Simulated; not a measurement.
Relaxed-ion elastic tensor of SiRu (CsCl type, Pm-3m) in GPa (Voigt order), DFT-PBEsol with PAW potentials; density 8.71 g/cm³, 12.32 Å³ per atom.

```
 538   146   146   0.0   0.0   0.0
 146   538   146   0.0   0.0   0.0
 146   146   538   0.0   0.0   0.0
 0.0   0.0   0.0  86.0   0.0   0.0
 0.0   0.0   0.0   0.0  86.0   0.0
 0.0   0.0   0.0   0.0   0.0  86.0
```

Is the crystal mechanically stable?

Yes: the smallest eigenvalue of C is 86.0 GPa.

Work out the Voigt, Reuss and Hill averages.

K_V = 277, K_R = 277, K_H = 277; G_V = 130, G_R = 111, G_H = 120 GPa.

Give Young's modulus, Poisson's ratio, Pugh's ratio and the universal anisotropy index.

E = 9KG/(3K + G) = 315 GPa; ν = 0.31; K/G = 2.30 (ductile by the Pugh limit of 1.75); A_U = 5G_V/G_R + K_V/K_R − 6 = 0.86.

Estimate the sound speeds and the Debye temperature.

v_l = √((K + 4G/3)/ρ) = 7090 m/s, v_t = √(G/ρ) = 3720 m/s, mean 4160 m/s; Θ = (h/k)(3n/4πV)^(1/3) v_m = 536 K.

Give the Zener ratio and Young's modulus along [100], [110] and [111].

A = 2C44/(C11 − C12) = 0.44; 1/E = S11 − 2(S11 − S12 − S44/2)Γ with Γ = 0, 1/4, 1/3 gives 476, 268, 234 GPa.

Solve the Christoffel equation for the three sound speeds along [100], [110], [111].

Eigenvalues of C_ijkl n_j n_l equal ρv². In km/s, slowest first: [100] 3.14, 3.14, 7.86; [110] 3.14, 4.74, 7.01; [111] 4.28, 4.28, 6.71.

The first step of the workflow began from a Materials Project structure, measured or hypothetical; the Crystallography Open Database copy checked does not list it. Its standing as an ambient phase is unchecked. The cell was relaxed with PBEsol under the symmetry of its start; whether a distortion lowers the energy is not shown. No spin polarisation was allowed. As this level gives no gap, shear constants depend on the k-mesh and smearing (Fermi–Dirac, 0.1 eV here).

Potentials: the earlier of the program's two PAW sets. The files were generated under PBE; for other functionals the program regenerates the frozen cores, and for LDA and PBEsol the local potential too.
